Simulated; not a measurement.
With the unnamed program at the PBE level (PAW), TiO in the rock salt structure (Fm-3m) relaxes to a = 4.281 Å. Ti has 6 nearest neighbours from 2.14 Å (octahedral); O has 6 nearest neighbours from 2.14 Å (octahedral). Against the elements it lies at -2.26 eV/atom, with no fitted shifts.

Electronic character: metallic (no gap).

An equation-of-state fit gives a bulk modulus of 222 GPa.

The workflow started from an entry of the Crystallography Open Database (COD), which files this formula under 2 space groups. Whether it is the stable phase at ambient conditions was not checked. The PBE relaxation kept the symmetry of its start; whether a distortion lowers the energy is not shown. The run is not spin-polarised. Without spin polarisation and U, an open-shell compound can come out a false metal. The references are the lowest solids computed at this level, not always the standard phases (solids in place of the gases).

Potentials: the later of the program's two PAW sets.
